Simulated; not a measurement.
Starting cell, Sn (beta-Sn type, space group I4_1/amd):

```
Sn
1.0
   -2.97350     2.97350     1.60615
    2.97350    -2.97350     1.60615
    2.97350     2.97350    -1.60615
Sn
2
Direct
  0.75000   0.25000   0.50000
  0.00000   0.00000   0.00000
```

Scan: atom 2 (Sn, nearest neighbour Sn at 3.080 Å; its periodic images, 3.21 Å or more away, move with it) is displaced towards the nearest neighbour, direction (-0.965, 0.000, -0.261) in Cartesian axes, by s. The other atoms stay.

Computed with PBE (plane waves to 420 eV, PAW, scalar-relativistic). k mesh 13×13×13 (Γ-centred), Fermi-Dirac smearing 0.05 eV. E stands for the smeared free energy. With partly filled bands, energies and forces of such displacements shift with the k mesh and the smearing. Sn was relaxed with its symmetry unable to fall. ΔE is measured from the undisplaced structure.

Successive frames, forces in eV/Å:

```tsv
frame	ΔE (meV/cell)	F on Sn1	F on Sn2
s = 0.000 Å	0	(0.000, 0.000, 0.000)	(0.000, 0.000, 0.000)
s = 0.124 Å	25	(-0.416, 0.000, -0.049)	(0.416, 0.000, 0.049)
s = 0.248 Å	108	(-0.954, 0.000, -0.179)	(0.954, 0.000, 0.179)
s = 0.372 Å	276	(-1.755, 0.000, -0.403)	(1.755, 0.000, 0.403)
```

**Question.** What are the energy and the forces in the next frame, s = 0.496 Å?

**Answer.** ΔE (meV/cell) = 572.

| atom | Fx | Fy | Fz |
|---|---|---|---|
| Sn1 | -2.964 | 0.000 | -0.744 |
| Sn2 | 2.964 | 0.000 | 0.744 |

(A displaced cell: forces are minus the slopes of the energy, force constants its curvatures, and phonons follow from these.)
